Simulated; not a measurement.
A run. Input:

Input:
```yaml
crystal:
  lattice:
    - [4.4658107691, 0.0, 0.0]
    - [-2.2329053846, 3.8675055746, 0.0]
    - [0.0, 0.0, 20.4278738881]
  atoms:
    - { symbol: Pb, position: [0.0, 0.0, 0.6666591231] }
    - { symbol: Pb, position: [0.3333333333, 0.6666666667, 0.3328797659] }
    - { symbol: Pb, position: [0.3333333333, 0.6666666667, 0.0004434228] }
    - { symbol: I, position: [0.6666666667, 0.3333333333, 0.4241360626] }
    - { symbol: I, position: [0.6666666667, 0.3333333333, 0.0917893222] }
    - { symbol: I, position: [0.3333333333, 0.6666666667, 0.5753719759] }
    - { symbol: I, position: [0.0, 0.0, 0.9091774752] }
    - { symbol: I, position: [0.0, 0.0, 0.2415707246] }
    - { symbol: I, position: [0.6666666667, 0.3333333333, 0.7579621278] }
kpoints:
  mp_grid: { grid: [7, 7, 2] }
basis: { xc_grid: 2 }
hamiltonian:
  xc: lda
  pseudopotentials: { kind: paw }
scf:
  occupations: { method: fixed }
checkpoint: { read: static.run }
output: { write_density: true, elf: true, volumetric_format: npy }
```

Output (shortened):

```
Pseudopotentials: kind: paw
Pseudopotential: Pb, paw, valence charge 14
Pseudopotential: I, paw, valence charge 17
Functional definition: SPW92
Crystal: 9 atoms, lattice volume = 352.821 Å³
Basis set: ecut = 420 eV, 6939 PW (Γ), exchange–correlation on 60×60×288 points (8 copies of the dense FFT grid, shifted against one another)
Bands: 87, of which v1, the nominal top of the filled ones, is band 72 counted from 1 (71 counted from 0)
Symmetry: 6 space group operations
Space group: P3m1 (ITA 156), of the structure as read, at distance tolerance 7.1e-5 Å
k-points: 16 of 98 (time reversal used)
PAW frozen core: Pb, regenerated for the run's functional, and the local potential with it
PAW frozen core: I, regenerated for the run's functional, and the local potential with it
Initial density: read from a saved state, or passed on in memory by an earlier SCF of this step, an earlier step, the calling program or the single point that …
Stability of the state it starts from, as read at its close in the unpolarized treatment …
Initial wavefunctions: pseudopotential atomic-orbital guess
Eigensolver: davidson
Functional: x = slater, c = lda
iter 1 solved again at ethr=2.11e-7 eV; its pass at ethr=3.10e-3 eV (dr2=3.04e-4 eV) is discarded
SCF iter   1: F=—  HF=-78947.487936 eV  |F-HF|=—  |Δ(HF+E_count)|=         —  Δρ=3.46e-7  dr2=6.48e-10  ethr=2.11e-7  ⟨swp⟩=3.0  Hψ=8203  notcnv=0  defer=208
all-band conjugate gradients solve this SCF's bands
preconditioner: auto → Resta (q_TF=auto, 2.350 Å⁻¹)
SCF iter   2: F=—  HF=-78947.488147 eV  |F-HF|=—  |Δ(HF+E_count)|=   2.11e-4  Δρ=2.16e-7  dr2=2.97e-10  ethr=1.00e-12  ⟨swp⟩=18.1  Hψ=9870  notcnv=0
SCF iter   3: F=-78947.488147 eV  HF=-78947.488147 eV  |F-HF|=1.02e-10  |Δ(HF+E_count)|=  1.02e-10  Δρ=1.20e-7  dr2=8.89e-11  ethr=1.00e-12  ⟨swp⟩=1.0  Hψ=2752  notcnv=0
SCF 1 converged in 3 iterations: F = -78947.488147 eV  dr2 = 8.89e-11
SCF converged after 3 iterations
Free energy (F): -78947.488147 eV
Harris-Foulkes:  -78947.488147 eV  (|F-HF|=1.02e-10)
Internal energy: -78947.488147 eV  (E = F + TS)
E sigma→0 (E₀):  -78947.488147 eV
Fermi energy:    5.836348 eV
--- Per-component energies (eV) ---
  E_band       = -2550.149320
  E_kinetic    = 2003.055388
  E_local      = -15838.663804  (includes V_loc(G=0)·N_el)
  E_nonlocal   = 545.947647
  E_hartree    = 7712.313087
  E_xc         = -1423.987429
  E_vxc        = -1175.422573  (∫ρ·V_xc dr)
  E_paw        = -58256.784734  (= ΣΔE_a)
  E_vpaw       = -3509.691965  (= ΣTr[D̂ρ^β])
  E_aug_tail   = 0.000440  (compensation charges beyond the density's cutoff)
  E_ewald      = -13693.822892
  E_core_change = 4.454149  (= ΣΔE_core)
  E_smearing   =  0.000000  (= −TS)
  E_closure    = 0.000000  (closes the sum)
  Σ components = -78947.488147   (vs F -78947.488147, Δ=0.00e0)
  [band-id]    e_kinetic+e_local+e_nonlocal+2·e_hartree+e_vxc+e_vpaw+e_augmentation_tail = -2550.148693   (vs E_band -2550.149320, Δ=6.27e-4)
--- Band table (eV; the first three rows and the last of 16) ---
  k-point 0: bands = ["-38.3062", "-38.3059", "-38.3059", "-38.3048", "-38.3047", "-38.3045", "-38.3045", "-38.3045", "-38.3045", "-38.3023", "-38.3020", "-38.3020", "-38.2998", "-38.2994", "-38.2994", "-38.2989", "-38.2988", "-38.2988", "-38.2984", "-38.2984", "-38.2976", "-38.2976", "-38.2974", "-38.2974", "-38.2951", "-38.2951", "-38.2919", "-38.2919", "-38.2909", "-38.2909", "-10.3909", "-10.3909", "-10.3889", "-10.3889", "-10.3886", "-10.3886", "-10.3642", "-10.3623", "-10.3617", "-10.3570", "-10.3570", "-10.3551", "-10.3551", "-10.3547", "-10.3547", "-6.8972", "-6.7449", "-6.7417", "-6.2478", "-6.2428", "-6.0200", "-1.4982", "-1.2907", "-1.2820", "3.5700", "3.5837", "4.3461", "4.4508", "4.4508", "4.4560", "4.4560", "4.6389", "4.6389", "4.6710", "4.6710", "4.8732", "4.8896", "4.8896", "4.8926", "4.8926", "5.6498", "5.6657", "7.8248", "7.8430", "8.0556", "8.8027", "8.8027", "8.8434", "8.8434", "8.9539", "8.9539", "11.7896", "11.8254", "12.0038", "12.9806", "12.9806", "12.9822"]
  k-point 1: bands = ["-38.3062", "-38.3059", "-38.3059", "-38.3048", "-38.3047", "-38.3045", "-38.3045", "-38.3045", "-38.3045", "-38.3023", "-38.3020", "-38.3020", "-38.2998", "-38.2994", "-38.2994", "-38.2989", "-38.2988", "-38.2988", "-38.2984", "-38.2984", "-38.2976", "-38.2976", "-38.2975", "-38.2975", "-38.2951", "-38.2951", "-38.2919", "-38.2919", "-38.2909", "-38.2909", "-10.3909", "-10.3909", "-10.3889", "-10.3889", "-10.3886", "-10.3886", "-10.3642", "-10.3623", "-10.3617", "-10.3570", "-10.3570", "-10.3551", "-10.3551", "-10.3547", "-10.3547", "-6.8573", "-6.8535", "-6.6486", "-6.3628", "-6.0881", "-6.0841", "-1.4325", "-1.4249", "-1.2130", "3.4128", "3.9804", "3.9961", "4.4248", "4.4248", "4.5321", "4.5321", "4.5370", "4.5370", "4.7851", "4.7851", "4.7885", "4.7885", "4.9317", "4.9317", "5.2217", "5.2438", "5.8363", "7.7513", "7.9766", "7.9921", "8.7804", "8.7804", "8.8885", "8.8885", "8.9310", "8.9310", "11.6509", "12.0101", "12.0718", "12.7301", "12.8585", "12.9600"]
  k-point 2: bands = ["-38.3062", "-38.3059", "-38.3059", "-38.3048", "-38.3047", "-38.3045", "-38.3045", "-38.3045", "-38.3045", "-38.3023", "-38.3020", "-38.3020", "-38.2998", "-38.2994", "-38.2994", "-38.2989", "-38.2988", "-38.2988", "-38.2984", "-38.2984", "-38.2976", "-38.2975", "-38.2974", "-38.2974", "-38.2951", "-38.2950", "-38.2919", "-38.2918", "-38.2909", "-38.2908", "-10.4007", "-10.3988", "-10.3983", "-10.3877", "-10.3858", "-10.3854", "-10.3619", "-10.3599", "-10.3594", "-10.3586", "-10.3567", "-10.3563", "-10.3557", "-10.3537", "-10.3534", "-6.7939", "-6.6477", "-6.6447", "-6.1812", "-6.1767", "-5.9711", "-1.5330", "-1.3929", "-1.3831", "3.3374", "3.4119", "3.4908", "3.8833", "4.0493", "4.1479", "4.2022", "4.2553", "4.3457", "4.4408", "4.5301", "4.7074", "4.8282", "4.9737", "5.0581", "5.3770", "5.5075", "5.5967", "8.2348", "8.3454", "8.4898", "8.7870", "8.9758", "9.0565", "9.0573", "9.1243", "9.1618", "11.6851", "11.9729", "12.1125", "12.2688", "12.4696", "12.7225"]
  k-point 15: bands = ["-38.3061", "-38.3059", "-38.3059", "-38.3047", "-38.3046", "-38.3046", "-38.3045", "-38.3045", "-38.3045", "-38.3021", "-38.3020", "-38.3020", "-38.2997", "-38.2994", "-38.2994", "-38.2987", "-38.2987", "-38.2986", "-38.2984", "-38.2984", "-38.2974", "-38.2973", "-38.2973", "-38.2972", "-38.2949", "-38.2948", "-38.2918", "-38.2917", "-38.2907", "-38.2906", "-10.4259", "-10.4240", "-10.4235", "-10.4045", "-10.4026", "-10.4021", "-10.3577", "-10.3557", "-10.3554", "-10.3522", "-10.3502", "-10.3499", "-10.3453", "-10.3433", "-10.3428", "-6.0436", "-6.0418", "-5.9853", "-5.9385", "-5.8867", "-5.8856", "-2.0154", "-2.0123", "-1.9986", "2.3287", "2.4714", "2.5327", "2.5686", "2.7629", "2.8946", "3.0249", "3.1656", "3.1997", "3.8519", "3.8864", "4.3588", "4.4170", "4.5434", "4.8228", "5.0571", "5.2851", "5.5303", "8.7791", "9.0038", "9.1604", "9.3443", "9.5326", "9.6860", "9.9310", "10.0281", "10.1092", "11.9023", "12.1839", "12.2147", "12.3552", "12.7107", "12.8623"]
  band table: 87 of 87 bands, residual norms ≤ 1.0e-3 eV
```

Cost: about 40 core-seconds (a rough figure) on shared cores.

The workflow started from a Materials Project entry (that database holds measured and hypothetical structures alike); the Crystallography Open Database files this formula in space group No. 156, but the cells were not matched. It is not the phase usual at ambient conditions (space group No. 164). The cell was relaxed with LDA under the symmetry of its start; whether a distortion lowers the energy is not shown. A crystal of weakly bound layers computed without a dispersion correction: the cell and the soft elastic constants depend strongly on that. Spin–orbit coupling is left out wherever it is not named.

Potentials: the later of the program's two PAW sets.

The program is a plane-wave DFT code.
